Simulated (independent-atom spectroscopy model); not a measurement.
Calculated for a thin film: kinematic factor at the mean atomic weight, Rutherford cross section in the laboratory frame with L'Ecuyer screening, area = atoms × cross section. Energy loss, isotope splitting and nuclear resonances are left out, resolution is ideal, and atoms about as light as the ion give no peak. Conditions: 1.5 MeV ⁴He ions, scattering angle 160°.

Problem. Which composition gives this spectrum?

```tsv
energy (keV)	relative intensity
787	13.8
922	100.0
1112	28.6
1130	93.2
```

In this model the signal per atom, relative to the largest, is 0.222 for the peak at 787, 0.403 for the peak at 922, 0.921 for the peak at 1112, 1.00 for the peak at 1130.

A. MgMnCrS₄
B. Mg₂Mn₃CrS₈
C. Mg₂MnCr₃S₈
D. Mg₂Mn₃Cr₂S₈

Solution. B. Assignments: 787 Mg, 922 S, 1112 Cr, 1130 Mn. Intensity over signal per atom gives Mg 13.8/0.222 ≈ 62, S 100.0/0.403 ≈ 250, Cr 28.6/0.921 ≈ 31, Mn 93.2/1.00 ≈ 93, in the ratio 2 : 8 : 1 : 3.
